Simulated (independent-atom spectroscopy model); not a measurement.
## Electron backscattering and penetration of CsP₂H₃O₆

Material: CsP₂H₃O₆, density 2.73 g/cm³ (from a DFT-relaxed cell). Monte Carlo simulation with 6000 electron tracks, free-atom Dirac elastic cross sections and the Joy-Luo stopping power; no straggling, secondaries or channelling.

Beam tilt 45° from the normal.

```
beam (keV)  backscatter coefficient  mean exit energy / beam energy  depth holding 99 % of tracks (nm)  median deposition depth (nm)  radius holding 90 % of exits (nm)
         3                     0.34                            0.68                                140                            39                                 89
        15                     0.36                            0.71                               1900                           550                               1200
        25                     0.37                            0.71                               4500                          1300                               2900
```

Run: 1.3 s of CPU time on 1 thread of Intel(R) Xeon(R) Processor @ 2.60GHz (shared host), peak memory 0.87 GiB.
